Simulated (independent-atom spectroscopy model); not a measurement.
## X-ray reflectivity of TiO₂ / SnO₂ / Ag / MgO

Model calculation of the specular X-ray reflectivity by Parratt recursion with Névot-Croce roughness and Henke factors; no beam divergence or background; θ is the grazing angle of incidence, not 2θ. Photon energy 10000 eV; layers from the top.

| layer | density (g/cm³) | thickness (nm) | roughness of its top (nm) |
| --- | --- | --- | --- |
| TiO₂ | 4.1 | 33.6 | 1 |
| SnO₂ | 6.18 | 40.5 | 0.48 |
| Ag | 9.07 | 12.8 | 0.19 |
| MgO | 3.58 | substrate | 0.56 |

```
θ (°)  log₁₀ R
 0.06    -0.01
 0.07    -0.01
 0.08    -0.01
 0.09    -0.01
  0.1    -0.01
 0.11    -0.02
 0.12    -0.02
 0.13    -0.02
 0.14    -0.02
 0.15    -0.03
 0.16    -0.03
 0.17    -0.03
 0.18    -0.04
 0.19    -0.04
  0.2    -0.05
 0.21    -0.07
 0.22    -0.09
 0.23    -0.15
 0.24    -0.44
 0.25    -0.83
 0.26    -0.32
 0.27    -0.55
 0.28    -1.73
 0.29    -1.69
  0.3    -0.82
 0.31    -1.81
 0.32    -0.84
 0.33    -0.93
 0.34    -2.22
 0.35    -1.26
 0.36    -1.74
 0.37    -1.62
 0.38    -1.23
 0.39    -1.66
  0.4    -2.37
 0.41    -1.80
 0.42    -2.12
 0.43    -2.83
 0.44    -2.79
 0.45    -3.33
 0.46    -2.06
 0.47    -1.88
 0.48    -2.44
 0.49    -2.87
  0.5    -1.97
 0.51    -1.96
 0.52    -2.49
 0.53    -2.48
 0.54    -2.18
 0.55    -2.51
 0.56    -3.64
 0.57    -2.38
 0.58    -2.17
 0.59    -2.48
  0.6    -3.76
 0.61    -3.35
 0.62    -3.13
 0.63    -4.11
 0.64    -3.66
 0.65    -3.24
```

The reflectivity stays below one half from 0.24° on. Away from its ends the grid shows 13 minima deeper than 0.02 in log₁₀ R, and log₁₀ R is -3.2 at 0.65°.
